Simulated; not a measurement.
The relaxed structure here is a generated cell of In: the first start was made by placing the elements on the sites of a structure type, and the end was not matched to a known phase here, so it may be hypothetical. Known forms of In include space group No. 139.

One starting cell of In (a generated cell, In placed in the AFLOW prototype A_tI8_139_h (as in C)) was relaxed twice with the program (plane waves, PAW, scalar-relativistic): with r2SCAN at 500 eV and with PBE at 420 eV. The r2SCAN result:

```xyz
1
Lattice="3.0446 0.0000 0.0000 0.0000 3.0446 0.0000 0.0000 0.0000 3.0446" Properties=species:S:1:pos:R:3 pbc="T T T"
In     0.0000     0.0000     0.0000
```

```csv
quantity,r2SCAN,PBE
space group,Pm-3m,Pm-3m
volume (Å³/atom),28.22,29.51
a (Å),3.045,3.090
"gap (eV, no spin-orbit coupling)",0.00,0.00
```

Both levels end in the same structure; PBE's volume is 4.6 % larger. Neither column is exact.

No spin polarisation in the result.

The run could not lose the symmetry of its start, so the end can be a saddle point.

The program is a quantum-chemistry and plane-wave code.
